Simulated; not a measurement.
BeSnN₂:
```cif
data_Be3N6Sn3
_chemical_formula_sum 'Sn3 Be3 N6'
_space_group_name_H-M_alt 'R-3m :H'
_space_group_IT_number 166
_space_group_name_Hall '-R 3 2"'
_cell_length_a 3.29333
_cell_length_b 3.29333
_cell_length_c 15.72210
_cell_angle_alpha 90.000
_cell_angle_beta 90.000
_cell_angle_gamma 120.000
loop_
_atom_site_label
_atom_site_type_symbol
_atom_site_symmetry_multiplicity
_atom_site_Wyckoff_symbol
_atom_site_fract_x
_atom_site_fract_y
_atom_site_fract_z
_atom_site_occupancy
Sn1 Sn 3 b 0.00000 0.00000 0.50000 1
Be1 Be 3 a 0.00000 0.00000 0.00000 1
N1 N 6 c 0.00000 0.00000 0.09688 1
```
(The calculation used a cell of 4 atoms; values per cell refer to that cell.)

Relaxed at zero pressure with r²SCAN in a plane-wave PAW code.

The volume is raised by 3 % and shape and atoms relax at that volume. What pressure results, and how do the axes share the change?

-4.4 GPa; a 1.2 %, b 1.2 %, c 0.6 %; the energy rises by 5 meV/atom.

The gap sampled on the k-mesh is 1.81 eV before. And after?

1.60 eV.

Give the new structure.


Space group R-3m, hexagonal axes (No. 166); a = 3.3326 Å, b = 3.3326 Å, c = 15.8140 Å, α = 90.00°, β = 90.00°, γ = 120.00°

```
atom  site  symmetry       x       y       z
----  ----  --------  ------  ------  ------
Sn      3b       -3m  0.0000  0.0000  0.5000
Be      3a       -3m  0.0000  0.0000  0.0000
N       6c        3m  0.0000  0.0000  0.0970
```

The phase is kept; no other phase was compared at this pressure.

The start of the workflow was typed in or built on a structure type; neither database checked (COD, Materials Project) lists it. Its standing as an ambient phase is unchecked. The cell was relaxed with r²SCAN under the symmetry of its start; whether a distortion lowers the energy is not shown. Spin–orbit coupling is left out wherever it is not named.

Potentials: the later of the program's two PAW sets.
